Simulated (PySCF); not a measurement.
**Data sheet of ClO2W+ (SMILES [O]=[W+](=[O])[Cl])**

**Molecular properties.** Highest occupied level: -16.95 eV (M06-2X/def2-TZVPD, PySCF) [1]. Highest occupied level: -14.08 eV (PBE/def2-TZVPD, PySCF) [2]. Highest occupied level: -14.41 eV (r2SCAN/def2-TZVPD, PySCF) [2]. Mean static polarisability: 48.5 bohr³ (M06-2X/def2-TZVPD, PySCF) [1]. Mean static polarisability: 49.3 bohr³ (PBE/def2-TZVPD, PySCF) [2]. Mean static polarisability: 48.1 bohr³ (r2SCAN/def2-TZVPD, PySCF) [2]. Orbital gap: 6.72 eV (M06-2X/def2-TZVPD, PySCF) [1]. Orbital gap: 2.49 eV (PBE/def2-TZVPD, PySCF) [2]. Orbital gap: 2.99 eV (r2SCAN/def2-TZVPD, PySCF) [2].

[1] gas phase, geometry B3LYP-D3(BJ)/def2-SVP. [2] gas phase, geometry PBE0-D3(BJ)/def2-SVP.

Levels differ between rows, so values are not all on one footing.
